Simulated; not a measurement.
ScGaN: competing structures

Level of theory: DFT PBE, scalar-relativistic, plane waves, PAW. All cells share a 420 eV cutoff and Γ-centred k meshes spaced at most about 0.3 Å⁻¹ (about 0.25 or finer for metals, 2π included). No spin polarisation.

Energies over the elements count from the elements' standard structures at the same level (N₂ as a molecule), with no fitted energy shifts.

These are static total energies at zero pressure. The comparison covers the computed candidates alone. A magnetic state wasn't ruled out in cells without spin, among them P4/mmm at 14.4 Å³/atom, P-6m2 at 17.8 Å³/atom, P-6m2 at 22.8 Å³/atom, P-6m2 at 14.1 Å³/atom.

Invented guesses were relaxed alike, and ends that match in structure were merged. ΔE counts from the first row. Coordination counts N atoms around Ga and Sc (those within 1.25 times the shortest such distance or 1.15 times the sum of covalent radii; the shortest distance is added where it is long for a bond). The ends were matched against large subsets of the Crystallography Open Database and the Materials Project, so a missing match doesn't prove that a structure is unreported.

| # | reached from | type and space group | atoms | Å³/atom | coordination | ΔE (meV/atom) | gap on mesh (eV) | in databases |
| --- | --- | --- | --- | --- | --- | --- | --- | --- |
| 1 | HoCoC type (P4/mmm) | P4/mmm (No. 123) | 3 | 14.4 | Sc 4, Ga 2 | 0 | 0.00 | no match |
| 2 | HoZnSi type (P-6m2) | P-6m2 (No. 187) | 3 | 17.8 | Sc 3, Ga 6 from 3.2 Å | 316 | 0.00 | no match |
| 3 | random cell | P-6m2 (No. 187) | 3 | 22.8 | Sc 3, Ga 6 from 3.8 Å | 469 | 0.00 | no match |
| 4 | TiClO type (Pmmn), changed on relaxing | P4/mmm (No. 123) | 3 | 14.4 | Sc 2, Ga 4 | 557 | 0.00 | no match |
| 5 | ZrBeB type (P-6m2) | P-6m2 (No. 187) | 3 | 14.1 | Sc 6, Ga 3 | 812 | 0.00 | no match |

The lowest: Space group P4/mmm (No. 123), tetragonal, a = 3.105 Å, c = 4.472 Å. Sc is surrounded by 4 N at 2.20 Å, 4 Sc at 3.11 Å and 8 Ga at 3.13 Å; around Ga lie 2 N at 2.24 Å, 4 Ga at 3.11 Å and 8 Sc at 3.13 Å; N is surrounded by 4 Sc at 2.20 Å and 2 Ga at 2.24 Å. Its energy over the elements is −0.86 eV/atom. A negative formation energy is needed for stability but isn't enough: competing phases decide. An observed structure of this formula, if there is one, may be missing.

```cif
data_structure
_symmetry_space_group_name_H-M 'P 1'
_symmetry_Int_Tables_number 1
_cell_length_a 3.1053
_cell_length_b 3.1053
_cell_length_c 4.4724
_cell_angle_alpha 90.000
_cell_angle_beta 90.000
_cell_angle_gamma 90.000
_cell_volume 43.13
loop_
_atom_site_label
_atom_site_type_symbol
_atom_site_fract_x
_atom_site_fract_y
_atom_site_fract_z
_atom_site_occupancy
Sc1 Sc 0.00000 0.00000 0.00000 1
Ga1 Ga 0.50000 0.50000 0.50000 1
N1 N 0.50000 0.50000 0.00000 1
```

The second: Space group P-6m2 (No. 187), hexagonal, a = 3.534 Å, c = 4.926 Å. Sc has 3 N at 2.04 Å, 6 Ga at 3.20 Å and 6 Sc at 3.53 Å; Ga is surrounded by 6 N at 3.20 Å, 6 Sc at 3.20 Å and 6 Ga at 3.53 Å; N is surrounded by 3 Sc at 2.04 Å and 6 Ga at 3.20 Å. Counting N atoms around Ga and Sc, the first has Sc 4, Ga 2 and the second has Sc 3, Ga 6 from 3.2 Å. Cells relaxed within their symmetry can be saddle points.

```cif
data_structure
_symmetry_space_group_name_H-M 'P-6m2'
_symmetry_Int_Tables_number 187
_cell_length_a 3.5337
_cell_length_b 3.5337
_cell_length_c 4.9260
_cell_angle_alpha 90.000
_cell_angle_beta 90.000
_cell_angle_gamma 120.000
_cell_volume 53.27
loop_
_atom_site_label
_atom_site_type_symbol
_atom_site_symmetry_multiplicity
_atom_site_Wyckoff_symbol
_atom_site_fract_x
_atom_site_fract_y
_atom_site_fract_z
_atom_site_occupancy
Sc1 Sc 1 f 0.66667 0.33333 0.50000 1
Ga1 Ga 1 a 0.00000 0.00000 0.00000 1
N1 N 1 d 0.33333 0.66667 0.50000 1
```

Some types were kept out of the candidates beforehand, so the set may lack a known form.
